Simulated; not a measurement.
TaO₃: energy against total moment

Computed with DFT r2SCAN, scalar-relativistic, plane waves, PAW.

```
Ta O
1.0
     3.96034    0.00000    0.00000
     0.00000    3.96034    0.00000
     0.00000    0.00000    3.96034
Ta O
1 3
Direct
  0.50000 0.50000 0.50000
  0.00000 0.50000 0.50000
  0.50000 0.50000 0.00000
  0.50000 0.00000 0.50000
```

| Property | Result |
| --- | --- |
| plane-wave cutoff | 500 eV |
| Γ-centred k-mesh | 10×10×10 |
| occupation rule | Gaussian smearing, 0.1 eV |

The total moment of the cell is held at each value, at fixed atoms.

Site moments are spin moments in atom-centred spheres that scale with the neighbour distance.

```
held moment (μB/cell) E above lowest (meV/atom) P (GPa) site moments (μB)
                 0.00                       15.0     -5.5          none over 0.05
                 0.75                        0.0     -5.1            O +0.26 (×3)
                 1.50                      225.6     -1.8            O +0.42 (×3)
                 2.25                      660.0      4.0  Ta +0.20, O +0.54 (×3)
                 3.00                     1175.9     10.8  Ta +0.35, O +0.66 (×3)
                 3.75                     1748.2     18.2  Ta +0.49, O +0.78 (×3)
                 4.50                     2364.2     26.0  Ta +0.62, O +0.91 (×3)
                 5.25                     3033.3     33.6  Ta +0.74, O +1.03 (×3)
                 6.00                     3752.0     41.1  Ta +0.84, O +1.15 (×3)
```

Cost: 9 runs of about 4.2 core-minutes in all, on Intel Xeon Platinum 8259CL (Skylake/Cascade Lake) (shared hosts).